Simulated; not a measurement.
KNbO3 in space group P4mm (No. 99; Nb on 1b, K on 1a, O on 1b, O on 2c), the unnamed program at the LDA level (PAW), all energies at zero smearing, with the estimated change up to a 700 eV cutoff added, with one set of potentials and settings (totals compare only within such a set). Cell of 5 atoms (1 Nb, 1 K, 3 O): -7610.325 eV.

| element | reference phase | E (eV/atom) |
|---|---|---|
| Nb | Im-3m, 1 atoms in the cell | -4442.5966 |
| K | R-3m, 3 atoms in the cell | -1496.2508 |
| O | C2/m, 4 atoms in the cell, spin-polarised | -552.6518 |

Formation energy per atom, worked out: (-7610.325 − 1×(-4442.5966) − 1×(-1496.2508) − 3×(-552.6518))/5 = -2.705 eV/atom (-261 kJ per mol of atoms), at 0 K, without zero-point energy or fitted corrections.

This is a known high-temperature phase of the composition, computed here at zero pressure and temperature. Symmetry was held in the LDA relaxation. At this level the phase is dynamically unstable (imaginary phonons). The run is not spin-polarised. The references are the lowest solids computed at this level, not always the standard phases (solids in place of the gases).

Potentials: the later of the program's two PAW sets.
